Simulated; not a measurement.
Task: Write an input for a relaxation of cell shape and atoms at fixed volume of PaRu2 with PBEsol (scalar-relativistic), a cutoff of 420 eV (density cutoff 4 times that), a Γ-centred 6×6×4 mesh and Gaussian smearing of 0.05 eV, with collinear spin, starting moments 0.05, 0.00, 0.00 μB on the atoms in order. Stop at forces under 0.04 eV/Å and stress under 0.4 GPa, or after 40 steps. Forces, stress and eigenvalues are wanted, and also Löwdin populations. The structure:
```
Pa Ru
1.0
     4.2168955527    0.0000000000    0.0000000000
    -2.1084477763    3.6519386737    0.0000000000
     0.0000000000    0.0000000000    3.6373565431
Pa Ru
1 2
Direct
  0.0000000000 0.0000000000 0.0000000000
  0.3333333333 0.6666666667 0.5000000000
  0.6666666667 0.3333333333 0.5000000000
```

Result: 
```yaml
crystal:
  lattice:
    - [4.2168955527, 0.0, 0.0]
    - [-2.1084477763, 3.6519386737, 0.0]
    - [0.0, 0.0, 3.6373565431]
  atoms:
    - { symbol: Pa, position: [0.0, 0.0, 0.0], spin: 0.05 }
    - { symbol: Ru, position: [0.3333333333, 0.6666666667, 0.5] }
    - { symbol: Ru, position: [0.6666666667, 0.3333333333, 0.5] }
basis:
  ecutwfc: 420
  ecutrho_ratio: 4
kpoints:
  mp_grid: { grid: [6, 6, 4] }
hamiltonian:
  xc: pbesol
scf:
  occupations: { method: gaussian, width: 0.05 }
output:
  forces: true
  stress: true
  eigenvalues: true
  populations: true
magnetization:
  spin_polarized: true
relax:
  f_tol: 0.04
  max_steps: 40
  cell: { stress_tol: 0.4, fix: [volume] }
```

Run as written, it has 45 valence electrons, 1121 plane waves at Γ (in the final cell), 24 symmetry operations and 21 irreducible k-points; it took 56 SCF iterations in all. 

The start was a prototype's sites filled with these elements, not a measured cell.

Run time: the PBEsol fixed-volume relaxation behind this (3 atoms in its input) took 7.5 s on 4 threads (processor not recorded). The program was a development build.
